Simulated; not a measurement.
A starting guess for Sn:

```xyz
2
Lattice="-2.9159 2.9159 1.5910 2.9159 -2.9159 1.5910 2.9159 2.9159 -1.5910" Properties=species:S:1:pos:R:3 pbc="T T T"
Sn     0.0000     2.9159     0.7955
Sn     0.0000     0.0000     0.0000
```

What pressure does plane-wave PAW PBE find here?

2.6 GPa.

Cell and atoms are relaxed under the start's symmetry. What changes?

The volume grows by 5.0 % and the energy changes by -10 meV/atom; space group I4_1/amd. Structure at the end of this first relaxation, on a 12×12×12 k-mesh:
```xyz
2
Lattice="-2.9657 2.9657 1.6143 2.9657 -2.9657 1.6143 2.9657 2.9657 -1.6143" Properties=species:S:1:pos:R:3 pbc="T T T"
Sn     0.0000     2.9657     0.8072
Sn     0.0000     0.0000     0.0000
```

The cell was relaxed with PBE under the symmetry of its start. Scalar-relativistic: spin–orbit coupling is off unless named, which matters more the heavier the elements.

Potentials: the later of the program's two PAW sets.
